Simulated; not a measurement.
BN (space group Fmm2)

```
CELL_PARAMETERS angstrom
      0.00000     3.29299     2.16332
      1.25101     0.00000     2.16332
      1.25101     3.29299     0.00000
ATOMIC_POSITIONS crystal
  B  0.00012 0.00012 0.99988
  N  0.66658 0.66658 0.33342
```

Equation-of-state scan: isotropic scaling of the cell above, V₀ being its volume. The atoms relax within the cell's symmetry.

Level of theory: r2SCAN+rVV10 (plane waves to 500 eV, PAW, scalar-relativistic). k mesh 17×17×17 (Γ-centred), Fermi-Dirac smearing 0.05 eV. The energy includes the smearing's −TS. Compression counts positive. With the shape held, the modulus is that of even scaling; a crystal free to change shape is softer. BN was relaxed with its symmetry unable to fall. This structure of BN comes from the Materials Project and wasn't matched to a measured cell, so whether it has been observed is unchecked; the measured ambient cells at hand have space group No. 186 or 194 or 216. The zero of ΔE is the relaxed starting cell.

```
V (Å³/atom)  ΔE (meV/atom)
-----------  -------------
8.021                 82.5
8.244                 44.6
8.466                 19.0
8.689                  4.6
8.912                  0.0
9.135                  4.2
9.357                 16.3
9.580                 35.5
9.803             withheld
```

Question: Fit a third-order Birch-Murnaghan form (E₀, V₀, B₀, B₀′ free) to the given rows and predict ΔE at V = 9.803.

Answer: Least squares on the 8 given rows: ΔE = E₀ + (9V₀B₀/16)·y²·[2 + (B₀′ − 4)y], y = (V₀/V)^(2/3) − 1, with V₀ = 8.912 Å³/atom, B₀ = 253.7 GPa (160.2 GPa = 1 eV/Å³; the term in eV is multiplied by 1000), B₀′ = 3.49, E₀ = -0.03 meV/atom; root-mean-square residual 0.06 meV/atom. At 9.803 the fit gives 61.1 meV/atom; the calculation gives 60.8 meV/atom, so the extrapolation is off by 0.3 (+0.5 %). For the pressure the fit gives -20.5 GPa against the computed -20.3 GPa.

(Under strain, the slope of the energy per volume gives the stress and its curvature an elastic modulus.)
